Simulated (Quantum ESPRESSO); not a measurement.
Field gradients of KCdF$_{3}$ from PBE PAW (JTH datasets; density from pw.x of a modified build of Quantum ESPRESSO, gradients reconstructed from it by a script), 22.5 Ha, k-mesh 5×5×5 through Γ:

```xyz
5
Lattice="4.3602 0.0000 0.0000 0.0000 4.3602 0.0000 0.0000 0.0000 4.4259" Properties=species:S:1:pos:R:3 pbc="T T T"
K      0.0000     0.0000     0.0000
Cd     2.1801     2.1801     2.2130
F      0.0000     2.1801     2.2130
F      2.1801     0.0000     2.2130
F      2.1801     2.1801     0.0000
```
The cell was made here from a computed Materials Project entry: strained by +1 % along the cube axis and by -0.5 % across it, atoms relaxed (PBE without dispersion, pw.x of Quantum ESPRESSO, symmetry kept). The parent is KCdF3 in Pm-3m; whether this form has been observed was not checked. Stability against distortions was not tested.

Vzz is the sum of three terms, each taken along its main axis: the smooth valence density, the ions (nucleus and frozen core) with the augmentation charges of all other spheres, and the all-electron minus smooth density in the atom's own sphere. The split hangs on the datasets.  Cores are frozen. Against all-electron runs on small test molecules, this scheme's |Vzz| missed by −6 to +4 % (−29 % in KF) on F. Cd had no test against all-electron runs.

| site | smooth valence density | ions and other spheres | own sphere | Vzz (a.u.) |
|---|---|---|---|---|
| Cd (atom 2) | 0.011 | -0.017 | [?] | [?] |
| F1 (atoms 3, 4) | -0.199 | 0.358 | [?] | [?] |
| F2 (atom 5) | -0.187 | 0.337 | [?] | [?] |

### Question
Some entries are withheld; supply them.

### Answer

- Cd (atom 2), own sphere: 0.156
- Cd (atom 2), Vzz (a.u.): 0.151
- F1 (atoms 3, 4), own sphere: 0.720
- F1 (atoms 3, 4), Vzz (a.u.): 0.879
- F2 (atom 5), own sphere: 0.684
- F2 (atom 5), Vzz (a.u.): 0.834
